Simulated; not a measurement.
**Rb₄CaSe₄O₁₄: ⁸⁵Rb nuclear quadrupole resonance**

Cell: a computed structure from the Materials Project (it need not be an observed phase), taken as it stands.

```
Rb Ca Se O
1.0
     7.67398    0.00000    0.00000
    -0.51366    8.10327    0.00000
    -0.20690   -3.51030    8.01733
Rb Ca Se O
4 1 4 14
Direct
  0.27905 0.18152 0.59108
  0.15223 0.44907 0.25659
  0.67618 0.74466 0.31843
  0.80288 0.55842 0.75099
  0.54515 0.09313 0.92958
  0.32775 0.69455 0.78870
  0.15843 0.88272 0.15998
  0.63379 0.30592 0.33261
  0.88622 0.08555 0.76957
  0.45354 0.59837 0.87780
  0.99759 0.72243 0.09381
  0.52537 0.33143 0.16296
  0.04560 0.24476 0.86672
  0.15759 0.56977 0.67672
  0.31860 0.83758 0.26348
  0.80926 0.46057 0.38126
  0.69969 0.18170 0.74730
  0.42922 0.82549 0.70692
  0.10225 0.08977 0.25342
  0.49685 0.39741 0.48942
  0.94574 0.94520 0.58479
  0.25670 0.89372 0.96972
  0.81698 0.97711 0.89065
```

Atom numbers follow the list; atoms alike are taken as one site, whose name carries the number of the first.

Computed with an electronic-structure code: DFT, PBE, plane waves and PAW, scalar-relativistic, 420 eV cutoff, Γ-centred 5×5×4 k-points, Fermi–Dirac smearing 0.05 eV.

⁸⁵Rb: I = 5/2, Q = 276.0 mb (year-2017 value). Static lattice, zero field.

Q: At which frequencies do the ⁸⁵Rb NQR lines lie?

A: For I = 5/2 and η = 0 the lines are 3|C_Q|/20 and twice that; η pulls their ratio below 2. At large η the states mix, and weaker lines appear at sums of the main ones; lines under 5 % of the strongest are left out.

```tsv
site	atoms	V_zz (10²¹ V/m²)	C_Q (MHz)	η	line frequencies (MHz)
Rb1	1	-7.31	-48.8	0.78	11.1, 13.4, 24.5
Rb2	2	-3.61	-24.1	0.55	4.63, 6.86
Rb3	3	4.40	29.3	0.59	5.83, 8.30
Rb4	4	-3.38	-22.6	0.79	5.16, 6.18, 11.3
```

Q: And for ⁸⁷Rb (I = 3/2, Q = 133.5 mb) on Rb1?

A: C_Q scales with Q to -23.6 MHz, with lines at 12.9 MHz.

The largest force is 0.4 eV/Å, so the atoms aren't at the calculated equilibrium and relaxing them would move these values. Without spin–orbit coupling (the program notes it for Rb) the gradients can shift by some per cent, and by up to a factor of two, as the program warns.

Cost: the run behind this (23 atoms in its input) took 6.4 min of wall time on 2 threads of Arm Neoverse V1, with a peak memory of 2.3 GiB. Command: `dft run input.yaml --threads 2 --pin off --max-ram 5120MiB --backend cpu --events-out ev --progress --plain --runs-dir out`. The host was shared with other jobs. The program was a development build.
